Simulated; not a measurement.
GeO2:
```cif
data_Ge3O6
_chemical_formula_sum 'Ge3 O6'
_space_group_name_H-M_alt 'P3221'
_space_group_IT_number 154
_space_group_name_Hall 'P 32 2"'
_cell_length_a 5.09118
_cell_length_b 5.09118
_cell_length_c 5.76870
_cell_angle_alpha 90.000
_cell_angle_beta 90.000
_cell_angle_gamma 120.000
loop_
_atom_site_label
_atom_site_type_symbol
_atom_site_symmetry_multiplicity
_atom_site_Wyckoff_symbol
_atom_site_fract_x
_atom_site_fract_y
_atom_site_fract_z
_atom_site_occupancy
Ge1 Ge 3 a 0.54445 0.54445 0.00000 1
O1 O 6 c 0.29832 0.39729 0.24193 1
```

Relaxed at zero pressure with the unnamed program at the PBE level (PAW).

### Question
The volume is raised by 6 % and shape and atoms relax at that volume. What pressure results, and how do the axes share the change?

### Answer
-1.9 GPa; a 2.4 %, b 2.4 %, c 1.1 %; the energy rises by 5 meV/atom.

### Question
The gap sampled on the k-mesh is 3.22 eV before. And after?

### Answer
3.09 eV.

### Question
Give the new structure.

### Answer

Space group P3₂21 (No. 154); a = b = 5.214 Å, c = 5.830 Å, α = β = 90.00°, γ = 120.00°

```json
[
 {"atom": "Ge", "site": "3a", "symmetry": ".2.", "x": "0.5369", "y": "0.5369", "z": "0.0000"},
 {"atom": "O", "site": "6c", "symmetry": "1", "x": "0.2869", "y": "0.4027", "z": "0.2346"}
]
```

The phase is kept; no other phase was compared at this pressure.

Space group P3_221. Symmetry was held in the PBE relaxation. Scalar-relativistic: spin–orbit coupling is off unless named, which matters more the heavier the elements.

Potentials: the later of the program's two PAW sets.
